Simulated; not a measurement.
Input:

Input:
```yaml
crystal:
  lattice:
    - [6.9862968351, 0.0, 0.0]
    - [-3.4931484176, 6.0503105376, 0.0]
    - [0.0, 0.0, 26.0]
  periodic: [true, true, false]
  atoms:
    - { symbol: C, position: [0.2067933797, 0.0, 0.5] }
    - { symbol: C, position: [0.2067933797, 0.2067933797, 0.5] }
    - { symbol: C, position: [0.0, 0.2067933797, 0.5] }
    - { symbol: C, position: [0.7932066203, 0.0, 0.5] }
    - { symbol: C, position: [0.7932066203, 0.7932066203, 0.5] }
    - { symbol: C, position: [0.0, 0.7932066203, 0.5] }
    - { symbol: C, position: [0.4115024914, 0.0, 0.5] }
    - { symbol: C, position: [0.4115024914, 0.4115024914, 0.5] }
    - { symbol: C, position: [0.0, 0.4115024914, 0.5] }
    - { symbol: C, position: [0.5884975086, 0.0, 0.5] }
    - { symbol: C, position: [0.5884975086, 0.5884975086, 0.5] }
    - { symbol: C, position: [0.0, 0.5884975086, 0.5] }
kpoints:
  mp_grid: { grid: [6, 6, 1] }
hamiltonian:
  xc: r2scan
  dispersion: d4
  pseudopotentials: { kind: paw }
scf:
  occupations: { method: gaussian, width: 0.005 }
relax:
  f_tol: 0.005
  max_steps: 150
output:
  eigenvalues: true
  stress: true
  write_potential: true
  volumetric_format: []
```

Output (shortened):

```
WARN output.stress: scf.convergence.dr2_threshold = 2.5e-8 eV (the default of a walk held to its f_tol) is looser than the 1.2e-9 eV advised for a printed …
Pseudopotential: C, paw, valence charge 4
Functional definition: r2SCAN
Crystal: 12 atoms, lattice volume = 1099.001 Å³
Basis set: ecut = 500 eV, 27929 PW (Γ), exchange–correlation on 216×216×768 points (64 copies of the dense FFT grid, shifted against one another)
Bands: 36, of which v1, the nominal top of the filled ones, is band 24 counted from 1 (23 counted from 0)
Symmetry: 24 space group operations
Space group: P6/mmm (ITA 191), of the structure as read, at distance tolerance 1.0e-4 Å
k-points: 7 of 36
SCF iter   1: F=—  HF=-3011.701112 eV  |F-HF|=—  |Δ(HF+E_count)|=         —  Δρ=4.20e-3  dr2=2.26e-1  dr2_τ=2.11e0  ethr=1.77e-3  ⟨swp⟩=16.4  Hψ=2205  notcnv=0  defer=13
preconditioner: auto → Resta (q_TF=auto, 1.619 Å⁻¹)
SCF iter   2: F=—  HF=-3011.820976 eV  |F-HF|=—  |Δ(HF+E_count)|=   1.20e-1  Δρ=2.38e-3  dr2=4.51e-2  dr2_τ=6.19e-3  ethr=4.70e-4  ⟨swp⟩=3.7  Hψ=559  notcnv=0  defer=41
SCF iter   3: F=—  HF=-3011.822450 eV  |F-HF|=—  |Δ(HF+E_count)|=   1.47e-3  Δρ=1.05e-3  dr2=7.47e-3  dr2_τ=7.70e-4  ethr=9.40e-5  ⟨swp⟩=3.7  Hψ=504  notcnv=0  defer=41
SCF iter   4: F=—  HF=-3011.826307 eV  |F-HF|=—  |Δ(HF+E_count)|=   3.86e-3  Δρ=1.76e-4  dr2=1.62e-4  dr2_τ=1.71e-5  ethr=1.56e-5  ⟨swp⟩=4.1  Hψ=441  notcnv=0  defer=41
SCF iter   5: F=—  HF=-3011.826601 eV  |F-HF|=—  |Δ(HF+E_count)|=   2.94e-4  Δρ=3.58e-5  dr2=7.13e-6  dr2_τ=1.08e-6  ethr=3.38e-7  ⟨swp⟩=4.9  Hψ=538  notcnv=0  defer=41
SCF iter   6: F=-3011.826618 eV  HF=-3011.826618 eV  |F-HF|=6.73e-7  |Δ(HF+E_count)|=   1.65e-5  Δρ=6.31e-6  dr2=3.13e-7  dr2_τ=1.72e-8  ethr=1.30e-9  ⟨swp⟩=32.0  Hψ=3251  notcnv=0
SCF 1 converged in 6 iterations: F = -3011.826618 eV  dr2 = 3.13e-7
relax step   1: F+E_penalty+E_count = -3011.82661827 eV  Δ(F+E_penalty+E_count) = +0.000e0 eV  max|allowed force component| = 1.030e0 eV/Å  Δτ_max = 0.0000 Å  (6 SCF iters, dr2 threshold 6.25e-7 eV, accepted)
Crystal: 12 atoms, lattice volume = 1099.001 Å³
iter 1 solved again at ethr=1.96e-5 eV; its pass at ethr=3.10e-3 eV (dr2=9.40e-3 eV) is discarded
SCF iter   1: F=—  HF=-3011.845416 eV  |F-HF|=—  |Δ(HF+E_count)|=         —  Δρ=8.54e-4  dr2=8.35e-3  dr2_τ=3.92e-3  ethr=1.96e-5  ⟨swp⟩=2.0  Hψ=829  notcnv=0  defer=43
preconditioner: auto → Resta (q_TF=auto, 1.619 Å⁻¹)
SCF iter   2: F=—  HF=-3011.843243 eV  |F-HF|=—  |Δ(HF+E_count)|=   2.17e-3  Δρ=2.65e-4  dr2=1.00e-3  dr2_τ=1.77e-4  ethr=1.74e-5  ⟨swp⟩=3.0  Hψ=424  notcnv=0  defer=43
SCF iter   3: F=—  HF=-3011.843002 eV  |F-HF|=—  |Δ(HF+E_count)|=   2.41e-4  Δρ=1.30e-4  dr2=1.10e-4  dr2_τ=1.39e-5  ethr=2.09e-6  ⟨swp⟩=3.3  Hψ=429  notcnv=0  defer=43
SCF iter   4: F=-3011.842989 eV  HF=-3011.842993 eV  |F-HF|=3.88e-6  |Δ(HF+E_count)|=   8.63e-6  Δρ=4.98e-5  dr2=1.53e-5  dr2_τ=5.20e-7  ethr=1.38e-7  ⟨swp⟩=22.1  Hψ=2955  notcnv=0
SCF 2 converged in 4 iterations: F = -3011.842989 eV  dr2 = 1.53e-5
relax step   2: F+E_penalty+E_count = -3011.84298908 eV  Δ(F+E_penalty+E_count) = -1.637e-2 eV  max|allowed force component| = 1.896e-1 eV/Å  Δτ_max = 0.0046 Å  (4 SCF iters, dr2 threshold 6.63e-5 eV, accepted)
Crystal: 12 atoms, lattice volume = 1099.001 Å³
SCF iter   1: F=—  HF=-3011.843744 eV  |F-HF|=—  |Δ(HF+E_count)|=         —  Δρ=2.16e-4  dr2=4.56e-4  dr2_τ=1.89e-4  ethr=6.40e-6  ⟨swp⟩=2.3  Hψ=526  notcnv=0  defer=42
preconditioner: auto → Resta (q_TF=auto, 1.619 Å⁻¹)
SCF iter   2: F=—  HF=-3011.843637 eV  |F-HF|=—  |Δ(HF+E_count)|=   1.07e-4  Δρ=6.72e-5  dr2=4.20e-5  dr2_τ=5.49e-6  ethr=9.51e-7  ⟨swp⟩=2.1  Hψ=487  notcnv=0  defer=44
SCF iter   3: F=—  HF=-3011.843628 eV  |F-HF|=—  |Δ(HF+E_count)|=   9.25e-6  Δρ=2.93e-5  dr2=7.83e-6  dr2_τ=1.11e-6  ethr=8.74e-8  ⟨swp⟩=2.9  Hψ=445  notcnv=0  defer=44
SCF iter   4: F=-3011.843627 eV  HF=-3011.843627 eV  |F-HF|=1.01e-7  |Δ(HF+E_count)|=   9.96e-7  Δρ=6.79e-6  dr2=2.54e-7  dr2_τ=2.31e-8  ethr=4.68e-9  ⟨swp⟩=20.1  Hψ=2612  notcnv=0
SCF 3 converged in 4 iterations: F = -3011.843627 eV  dr2 = 2.54e-7
relax step   3: F+E_penalty+E_count = -3011.84362719 eV  Δ(F+E_penalty+E_count) = -6.381e-4 eV  max|allowed force component| = 3.505e-2 eV/Å  Δτ_max = 0.0009 Å  (4 SCF iters, dr2 threshold 2.25e-6 eV, accepted)
Crystal: 12 atoms, lattice volume = 1099.001 Å³
SCF iter   1: F=—  HF=-3011.843655 eV  |F-HF|=—  |Δ(HF+E_count)|=         —  Δρ=4.75e-5  dr2=1.96e-5  dr2_τ=2.02e-5  ethr=2.09e-6  ⟨swp⟩=2.0  Hψ=419  notcnv=0  defer=22
preconditioner: auto → Resta (q_TF=auto, 1.619 Å⁻¹)
SCF iter   2: F=—  HF=-3011.843690 eV  |F-HF|=—  |Δ(HF+E_count)|=   3.44e-5  Δρ=1.79e-5  dr2=2.34e-6  dr2_τ=1.36e-7  ethr=4.08e-8  ⟨swp⟩=2.0  Hψ=429  notcnv=0  defer=21
SCF iter   3: F=—  HF=-3011.843690 eV  |F-HF|=—  |Δ(HF+E_count)|=   1.41e-7  Δρ=6.92e-6  dr2=5.17e-7  dr2_τ=8.43e-8  ethr=4.87e-9  ⟨swp⟩=2.0  Hψ=359  notcnv=0  defer=21
SCF iter   4: F=-3011.843690 eV  HF=-3011.843690 eV  |F-HF|=5.98e-9  |Δ(HF+E_count)|=   6.19e-8  Δρ=2.02e-6  dr2=2.76e-8  dr2_τ=1.52e-9  ethr=1.60e-10  ⟨swp⟩=14.0  Hψ=2278  notcnv=0
SCF 4 converged in 4 iterations: F = -3011.843690 eV  dr2 = 2.76e-8
relax step   4: F+E_penalty+E_count = -3011.84368960 eV  Δ(F+E_penalty+E_count) = -6.241e-5 eV  max|allowed force component| = 1.016e-2 eV/Å  Δτ_max = 0.0005 Å  (4 SCF iters, dr2 threshold 7.68e-8 eV, accepted)
Crystal: 12 atoms, lattice volume = 1099.001 Å³
SCF iter   1: F=—  HF=-3011.843666 eV  |F-HF|=—  |Δ(HF+E_count)|=         —  Δρ=2.10e-5  dr2=3.85e-6  dr2_τ=3.50e-6  ethr=7.63e-8  ⟨swp⟩=2.3  Hψ=523  notcnv=0  defer=7
preconditioner: auto → Resta (q_TF=auto, 1.619 Å⁻¹)
SCF iter   2: F=—  HF=-3011.843696 eV  |F-HF|=—  |Δ(HF+E_count)|=   3.02e-5  Δρ=7.81e-6  dr2=5.26e-7  dr2_τ=3.94e-8  ethr=8.02e-9  ⟨swp⟩=2.4  Hψ=472  notcnv=0  defer=6
SCF iter   3: F=—  HF=-3011.843696 eV  |F-HF|=—  |Δ(HF+E_count)|=   4.62e-8  Δρ=4.04e-6  dr2=1.01e-7  dr2_τ=1.36e-8  ethr=1.10e-9  ⟨swp⟩=2.6  Hψ=404  notcnv=0  defer=6
SCF iter   4: F=-3011.843696 eV  HF=-3011.843696 eV  |F-HF|=1.74e-9  |Δ(HF+E_count)|=   1.03e-8  Δρ=7.16e-7  dr2=2.33e-9  dr2_τ=3.07e-10  ethr=5.21e-11  ⟨swp⟩=14.4  Hψ=1989  notcnv=0
SCF 5 converged in 4 iterations: F = -3011.843696 eV  dr2 = 2.33e-9
relax step   5: F+E_penalty+E_count = -3011.84369617 eV  Δ(F+E_penalty+E_count) = -6.568e-6 eV  max|allowed force component| = 3.614e-4 eV/Å  Δτ_max = 0.0002 Å  (4 SCF iters, accepted)
Crystal: 12 atoms, lattice volume = 1099.001 Å³
iter 1 solved again at ethr=4.83e-12 eV; its pass at ethr=3.10e-3 eV (dr2=2.32e-9 eV) is discarded
SCF iter   1: F=—  HF=-3011.843696 eV  |F-HF|=—  |Δ(HF+E_count)|=         —  Δρ=7.16e-7  dr2=2.33e-9  dr2_τ=3.08e-10  ethr=4.83e-12  ⟨swp⟩=1.0  Hψ=692  notcnv=0
preconditioner: auto → Resta (q_TF=auto, 1.619 Å⁻¹)
SCF iter   2: F=-3011.843696 eV  HF=-3011.843696 eV  |F-HF|=5.66e-10  |Δ(HF+E_count)|=   1.48e-9  Δρ=3.93e-7  dr2=5.91e-10  dr2_τ=5.15e-11  ethr=4.83e-12  ⟨swp⟩=11.0  Hψ=1784  notcnv=0
SCF 6 converged in 2 iterations: F = -3011.843696 eV  dr2 = 5.91e-10
WARN: The output density's exchange-correlation potential varies sharply where the density is thin …
the relaxation is at rest under the 24 symmetry operations that the run kept from its start: a minimum is not shown …
SCF converged after 2 iterations
Stability not checked: this state was not tested for a lower state beside it, because too few of the mixer's solves of this state at the end of the SCF gave a …
Free energy (F): -3011.843696 eV
Harris-Foulkes:  -3011.843696 eV  (|F-HF|=5.66e-10)
Internal energy: -3011.843696 eV  (E = F + TS)
E sigma→0 (E₀):  -3011.843696 eV
Fermi energy:    -5.175311 eV
--- Per-component energies (eV) ---
  E_band       = -674.749635
  E_kinetic    = 1055.103105
  E_local      = -31074.160998  (includes V_loc(G=0)·N_el)
  E_nonlocal   = 322.572406
  E_hartree    = 14910.977800
  E_xc         = -552.303704
  E_vxc        = -766.179034  (∫ρ·V_xc dr)
  E_paw        = -1208.956159  (= ΣΔE_a)
  E_vpaw       = -79.020475  (= ΣTr[D̂ρ^β])
  E_aug_tail   = 0.000054  (compensation charges beyond the density's cutoff)
  E_vtau       = 44.980071  (kinetic-family band-sum trace: ∫τ·v_τ [+ j·A + Jᵃ·Aᵃ] dr)
  E_ewald      = 13535.554363
  E_disp       = -0.333277  (pairwise vdW)
  E_core_change = -0.297285  (= ΣΔE_core)
  E_smearing   =  0.000000  (= −TS)
  E_closure    = 0.000000  (closes the sum)
  Σ components = -3011.843696   (vs F -3011.843696, Δ=0.00e0)
  [band-id]    e_kinetic+e_local+e_nonlocal+2·e_hartree+e_vxc+e_vpaw+e_augmentation_tail+e_vtau = -674.749271   (vs E_band -674.749635, Δ=3.64e-4)
--- Forces (eV/Å), atoms counted from 1 ---
  atom   1  C     -0.00019081     0.00000000     0.00000000
  atom   2  C     -0.00009541    -0.00016525     0.00000000
  atom   3  C      0.00009541    -0.00016525     0.00000000
  atom   4  C      0.00019081     0.00000000     0.00000000
  atom   5  C      0.00009541     0.00016525     0.00000000
  atom   6  C     -0.00009541     0.00016525     0.00000000
  atom   7  C     -0.00037702     0.00000000     0.00000000
  atom   8  C     -0.00018851    -0.00032651     0.00000000
  atom   9  C      0.00018851    -0.00032651     0.00000000
  atom  10  C      0.00037702     0.00000000     0.00000000
  atom  11  C      0.00018851     0.00032651     0.00000000
  atom  12  C     -0.00018851     0.00032651     0.00000000
  max |Σ_I F_I| component: 1.72e-17 eV/Å
--- 2D stress c σ (N/m, compression-positive) ---
       -5.392371       0.000000       0.000000
        0.000000      -5.392371       0.000000
        0.000000       0.000000       0.000000
  P = ½ c Tr σ = -5.3924 N/m
--- Band table (eV; the first three rows and the last of 7) ---
  k-point 0: bands = ["-24.3557", "-21.9693", "-21.9693", "-21.0934", "-21.0934", "-20.3061", "-16.9894", "-16.9894", "-16.5423", "-14.9652", "-14.0714", "-14.0714", "-14.0048", "-11.8556", "-11.1359", "-11.1359", "-8.8761", "-8.8761", "-8.8605", "-8.8605", …
  k-point 1: bands = ["-24.3203", "-22.2115", "-22.0783", "-20.9833", "-20.8624", "-20.0680", "-17.6661", "-17.1327", "-15.9719", "-15.3673", "-13.9542", "-13.9275", "-13.6098", "-11.7839", "-11.3106", "-11.2445", "-9.4942", "-9.3263", "-8.4904", "-8.2640", …
  k-point 2: bands = ["-24.2396", "-22.5593", "-22.2271", "-20.9096", "-20.3791", "-19.4886", "-18.4728", "-17.5658", "-15.7707", "-15.5044", "-13.7579", "-13.6069", "-13.0182", "-11.7272", "-11.5984", "-11.4950", "-10.0936", "-9.6084", "-8.3670", "-8.1536", …
  k-point 6: bands = ["-24.1685", "-22.5827", "-22.5827", "-20.4740", "-19.8875", "-19.8875", "-18.1141", "-18.1141", "-16.7591", "-14.5372", "-13.6156", "-13.1830", "-13.1830", "-11.8030", "-11.8030", "-11.3927", "-10.1966", "-10.1966", "-8.1541", "-8.1541", …
  ° read free of the cell's end (the report's vacuum.weakly_bound_levels)
--- Relaxed structure (5 steps of the walk, 5 accepted, 0 SCFs on fresh bases) ---
  F+E_penalty+E_count = -3011.84369617 eV   max|allowed force component| = 3.614e-4 eV/Å
  cell:  # Å, volume = 1099.0009 Å³
    - [6.98629683511419, 2.8867399852560644e-11, 0.0]
    - [-3.493148417582095, 6.050310537573278, 0.0]
    - [0.0, 0.0, 26.0]
  atoms:
    - { symbol: C, position: [0.20694456226887398, 0.0, 0.5] }
    - { symbol: C, position: [0.206944562268874, 0.206944562268874, 0.5] }
    - { symbol: C, position: [2.7755575615628914e-17, 0.20694456226887406, 0.5] }
    - { symbol: C, position: [0.7930554377311257, 0.0, 0.5] }
    - { symbol: C, position: [0.7930554377311259, 0.793055437731126, 0.5] }
    - { symbol: C, position: [5.551115123125783e-17, 0.793055437731126, 0.5] }
    - { symbol: C, position: [0.41228848478720587, 0.0, 0.5] }
    - { symbol: C, position: [0.4122884847872059, 0.412288484787206, 0.5] }
    - { symbol: C, position: [0.0, 0.412288484787206, 0.5] }
    - { symbol: C, position: [0.587711515212794, 0.0, 0.5] }
    - { symbol: C, position: [0.5877115152127939, 0.587711515212794, 0.5] }
    - { symbol: C, position: [-5.551115123125783e-17, 0.5877115152127941, 0.5] }
```

Cost: a few core-minutes (rough) on shared cores.

This run is a variant of the relaxed cell of a γ-graphyne layer: strain +2 % along x, +2 % along y, atoms relaxed.

The layer was typed in or built on a layer type; whether it exists free-standing was not checked. It is flat by the symmetry kept. The strained cell keeps its size and symmetry.

Potentials: the later of the program's two PAW sets.

The program is a plane-wave DFT code.
